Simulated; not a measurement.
ZnSnP2 (chalcopyrite)

```xyz
8
Lattice="-2.8512 2.8512 5.7178 2.8512 -2.8512 5.7178 2.8512 2.8512 -5.7178" Properties=species:S:1:pos:R:3 pbc="T T T"
Zn     0.0000     2.8512     2.8589
Zn     0.0000     0.0000     0.0000
Sn     2.8512     0.0000     2.8589
Sn     0.0000     0.0000     5.7178
P      1.4256     1.2988    -1.4294
P      1.4256     1.5524     4.2883
P      1.5524    -1.4256     7.1472
P      1.2988     4.2768     1.4294
```

Equation-of-state scan: isotropic scaling of the cell above, V₀ being its volume. The atoms relax within the cell's symmetry.

The numbers are results of PBE (plane waves to 420 eV, PAW, scalar-relativistic), not measurements. k mesh 8×8×8 (Γ-centred), Fermi-Dirac smearing 0.05 eV. Stress and pressure are positive under compression. Relaxed ZnSnP2 has the space group of a phase filed in the COD or a table of measured cells, and wasn't matched to it further. ZnSnP2 was relaxed with its symmetry unable to fall.

At one point of the scan the stress tensor (GPa) is:

```
   5.23     0.00     0.00
   0.00     5.23     0.00
   0.00     0.00     5.28
```

Question: Which point is it?
A) V/V₀ = 0.900
B) V/V₀ = 0.933
C) V/V₀ = 0.950
D) V/V₀ = 0.917

Answer: B, V/V₀ = 0.933

(A scan under strain: stresses follow from slopes of the energy per volume, elastic moduli from its curvatures.)
